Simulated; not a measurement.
Input file for the program:

Input:
```yaml
crystal:
  lattice:
    - [3.5569847178, 0.0, 0.0]
    - [-1.7784923589, 3.0804391265, 0.0]
    - [0.0, 0.0, 15.3206493426]
  atoms:
    - { symbol: Mo, position: [0.3333333333, 0.6666666667, 0.25] }
    - { symbol: Mo, position: [0.6666666667, 0.3333333333, 0.75] }
    - { symbol: Te, position: [0.3333333333, 0.6666666667, 0.6319909695] }
    - { symbol: Te, position: [0.6666666667, 0.3333333333, 0.1319909695] }
    - { symbol: Te, position: [0.6666666667, 0.3333333333, 0.3680090305] }
    - { symbol: Te, position: [0.3333333333, 0.6666666667, 0.8680090305] }
kpoints:
  mp_grid: { grid: [9, 9, 2] }
basis: { xc_grid: 2 }
hamiltonian:
  xc: pbe
  pseudopotentials: { kind: paw }
scf:
  occupations: { method: gaussian, width: 0.01 }
relax:
  f_tol: 0.01
  max_steps: 60
  cell: { stress_tol: 0.008 }
output: { eigenvalues: true }
```

Output (shortened):

```
Pseudopotential: Mo, paw, valence charge 14
Pseudopotential: Te, paw, valence charge 16
Functional definition: PBE
Crystal: 6 atoms, lattice volume = 167.870 Å³
Basis set: ecut = 420 eV, 3237 PW (Γ), exchange–correlation on 48×48×216 points (8 copies of the dense FFT grid, shifted against one another)
Bands: 56, of which v1, the nominal top of the filled ones, is band 46 counted from 1 (45 counted from 0)
Symmetry: 24 space group operations
Space group: P63/mmc (ITA 194), of the structure as read, at distance tolerance 5.5e-5 Å
k-points: 24 of 162
SCF 1 converged in 7 iterations: F = -37833.483153 eV  dr2 = 7.98e-8
relax step   1: F+E_penalty+E_count = -37833.48315291 eV  Δ(F+E_penalty+E_count) = +0.000e0 eV  max|allowed force component| = 1.465e-4 eV/Å  Δτ_max = 0.0000 Å  P = -0.006 GPa  Ω = 167.870 Å³  (7 SCF iters, dr2 threshold 1.00e-7 eV, accepted)
Crystal: 6 atoms, lattice volume = 167.803 Å³
SCF 2 converged in 6 iterations: F = -37833.483159 eV  dr2 = 2.31e-10
relax step   2: F+E_penalty+E_count = -37833.48315909 eV  Δ(F+E_penalty+E_count) = -6.185e-6 eV  max|allowed force component| = 2.617e-3 eV/Å  Δτ_max = 0.0002 Å  P = +0.012 GPa  Ω = 167.803 Å³  energy of the carried Pulay correction = +1.094e-5 eV  (6 SCF …
Crystal: 6 atoms, lattice volume = 167.863 Å³
SCF 3 converged in 8 iterations: F = -37833.483156 eV  dr2 = 1.18e-12
relax step   3: F+E_penalty+E_count = -37833.48315631 eV  Δ(F+E_penalty+E_count) = -3.400e-6 eV  max|allowed force component| = 2.716e-5 eV/Å  Δτ_max = 0.0001 Å  P = +0.002 GPa  Ω = 167.863 Å³  energy of the carried Pulay correction = +8.894e-7 eV  (8 SCF iters, accepted)
Crystal: 6 atoms, lattice volume = 167.892 Å³
SCF 4 converged in 8 iterations: F = -37833.483152 eV  dr2 = 3.73e-13
relax step   4: F+E_penalty+E_count = -37833.48315242 eV  Δ(F+E_penalty+E_count) = +3.886e-6 eV  max|allowed force component| = 2.236e-4 eV/Å  Δτ_max = 0.0004 Å  P = +0.004 GPa  Ω = 167.892 Å³  energy of the carried Pulay correction = -4.383e-6 eV  (8 SCF iters, accepted)
Crystal: 6 atoms, lattice volume = 168.000 Å³
SCF 5 converged in 9 iterations: F = -37833.483136 eV  dr2 = 2.40e-13
relax step   5: F+E_penalty+E_count = -37833.48313572 eV  Δ(F+E_penalty+E_count) = +1.670e-5 eV  max|allowed force component| = 3.722e-4 eV/Å  Δτ_max = 0.0012 Å  P = +0.004 GPa  Ω = 168.000 Å³  energy of the carried Pulay correction = -2.356e-5 eV  (9 SCF iters, accepted)
Crystal: 6 atoms, lattice volume = 168.075 Å³
SCF 6 converged in 9 iterations: F = -37833.483123 eV  dr2 = 1.36e-13
relax step   6: F+E_penalty+E_count = -37833.48312327 eV  Δ(F+E_penalty+E_count) = +1.245e-5 eV  max|allowed force component| = 2.031e-4 eV/Å  Δτ_max = 0.0008 Å  P = +0.002 GPa  Ω = 168.075 Å³  energy of the carried Pulay correction = -3.687e-5 eV  (9 SCF iters, accepted)
Crystal: 6 atoms, lattice volume = 168.075 Å³
SCF 7 converged in 7 iterations: F = -37833.483156 eV  dr2 = 4.59e-13
relax step   7: F+E_penalty+E_count = -37833.48315601 eV  Δ(F+E_penalty+E_count) = -3.274e-5 eV  max|allowed force component| = 2.011e-4 eV/Å  Δτ_max = 0.0000 Å  P = +0.002 GPa  Ω = 168.075 Å³  stress off target by 3.64e-3 GPa  SCF on the basis re-selected at …
SCF converged after 7 iterations
Stability not checked: this state was not tested for a lower state beside it, because too few of the mixer's solves of this state at the end of the SCF gave a …
Free energy (F): -37833.483156 eV
Harris-Foulkes:  -37833.483156 eV  (|F-HF|=0.00e0)
Internal energy: -37833.483156 eV  (E = F + TS)
E sigma→0 (E₀):  -37833.483156 eV
Fermi energy:    11.001640 eV
--- Per-component energies (eV) ---
  E_band       = -1312.232423
  E_kinetic    = 1605.465621
  E_local      = -9273.764269  (includes V_loc(G=0)·N_el)
  E_nonlocal   = -952.869218
  E_hartree    = 4996.880463
  E_xc         = -864.037783
  E_vxc        = -874.528190  (∫ρ·V_xc dr)
  E_paw        = -25053.801515  (= ΣΔE_a)
  E_vpaw       = -1810.296651  (= ΣTr[D̂ρ^β])
  E_aug_tail   = -0.000661  (compensation charges beyond the density's cutoff)
  E_ewald      = -8291.355794
  E_smearing   =  0.000000  (= −TS)
  E_closure    = 0.000000  (closes the sum)
  Σ components = -37833.483156   (vs F -37833.483156, Δ=0.00e0)
--- Forces (eV/Å), atoms counted from 1 ---
  atom   1  Mo     0.00000000     0.00000000     0.00000000
  atom   2  Mo     0.00000000     0.00000000     0.00000000
  atom   3  Te     0.00000000     0.00000000     0.00020115
  atom   4  Te     0.00000000     0.00000000     0.00020115
  atom   5  Te     0.00000000     0.00000000    -0.00020115
  atom   6  Te     0.00000000     0.00000000    -0.00020115
  max |Σ_I F_I| component: 1.50e-17 eV/Å
--- Stress (GPa, compression-positive) ---
        0.003642       0.000000       0.000000
        0.000000       0.003642       0.000000
        0.000000       0.000000      -0.000991
  P = ⅓ Tr σ = 0.0021 GPa (0.021 kbar)
--- Band table (eV; the first three rows and the last of 24) ---
  k-point 0: bands = ["-50.2476", "-50.2476", "-26.0697", "-26.0697", "-26.0697", "-26.0697", "-26.0594", "-26.0594", "-26.0594", "-26.0594", "-26.0023", "-26.0023", "-26.0022", "-26.0022", "-25.9919", "-25.9919", "-25.9918", "-25.9918", "-25.9789", …
  k-point 1: bands = ["-50.2476", "-50.2476", "-26.0697", "-26.0697", "-26.0697", "-26.0697", "-26.0594", "-26.0594", "-26.0594", "-26.0594", "-26.0023", "-26.0023", "-26.0023", "-26.0023", "-25.9918", "-25.9918", "-25.9918", "-25.9918", "-25.9787", …
  k-point 2: bands = ["-50.2467", "-50.2467", "-26.0686", "-26.0685", "-26.0672", "-26.0672", "-26.0611", "-26.0611", "-26.0573", "-26.0573", "-26.0033", "-26.0031", "-26.0027", "-26.0026", "-25.9949", "-25.9948", "-25.9921", "-25.9920", "-25.9779", …
  k-point 23: bands = ["-50.2389", "-50.2389", "-26.0721", "-26.0721", "-26.0530", "-26.0530", "-26.0489", "-26.0489", "-26.0484", "-26.0484", "-26.0205", "-26.0205", "-26.0099", "-26.0099", "-25.9969", "-25.9969", "-25.9969", "-25.9969", "-25.9724", …
--- Relaxed structure (6 steps of the walk, 5 accepted, 1 SCFs on fresh bases) ---
  F+E_penalty+E_count = -37833.48315601 eV   max|allowed force component| = 2.011e-4 eV/Å   (the final SCF, on the basis selected at the relaxed cell)
  cell:  # Å, volume = 168.0748 Å³
    - [3.5564631376083757, 0.0, 0.0]
    - [-1.7782315688041879, 3.079987424791765, 0.0]
    - [0.0, 0.0, 15.34388522794342]
  atoms:
    - { symbol: Mo, position: [0.33333333333333326, 0.6666666666666665, 0.24999999999999997] }
    - { symbol: Mo, position: [0.6666666666666666, 0.33333333333333326, 0.7499999999999999] }
    - { symbol: Te, position: [0.33333333333333326, 0.6666666666666665, 0.6321542126465214] }
    - { symbol: Te, position: [0.6666666666666666, 0.33333333333333326, 0.13215421264652144] }
    - { symbol: Te, position: [0.6666666666666666, 0.33333333333333326, 0.36784578735347845] }
    - { symbol: Te, position: [0.33333333333333326, 0.6666666666666665, 0.8678457873534784] }
```

Cost: very roughly 60 core-seconds on shared cores.

Space group P6_3/mmc. Symmetry was held in the PBE relaxation. No spin polarisation was allowed. A crystal of weakly bound layers computed without a dispersion correction: the cell and the soft elastic constants depend strongly on that. Spin–orbit coupling is left out wherever it is not named.

Potentials: the later of the program's two PAW sets.

The program is a plane-wave DFT code.
